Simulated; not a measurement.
Li (fcc (Cu type), Fm-3m), a = b = c = 4.234 Å, α = β = γ = 90.00°; the cell used has 1 atom.

Relaxed with DFT-LDA with PAW potentials. Indices refer to the conventional cell of Fm-3m, a = 4.234 Å, b = 4.234 Å, c = 4.234 Å, α = 90.00°, β = 90.00°, γ = 90.00°.

Question: Simulate the powder diffraction pattern (neutron, λ = 1.5401 Å; lines above 1 %) up to 2θ = 90°.

Answer: Simulated powder pattern, neutron, λ = 1.5401 Å (kinematic, ideal powder, no thermal factors, coherent scattering alone; the 30 strongest lines at most, above 1 %, up to 2θ = 90°):

```
2θ (°)  d (Å)  I/Imax (%)    hkl
------  -----  ----------  -----
36.73   2.444         100  (111)
42.67   2.117          57  (200)
61.92   1.497          62  (220)
74.21   1.276          97  (311)
78.11   1.222          31  (222)
```

The first step of the workflow began from a Materials Project structure, measured or hypothetical; the Crystallography Open Database files this formula in space group No. 225, but the cells were not matched. It is not the phase usual at ambient conditions (space group No. 229). The cell was relaxed with LDA under the symmetry of its start; whether a distortion lowers the energy is not shown.

Potentials: the earlier of the program's two PAW sets. The files were generated under PBE; for other functionals the program regenerates the frozen cores, and for LDA and PBEsol the local potential too.
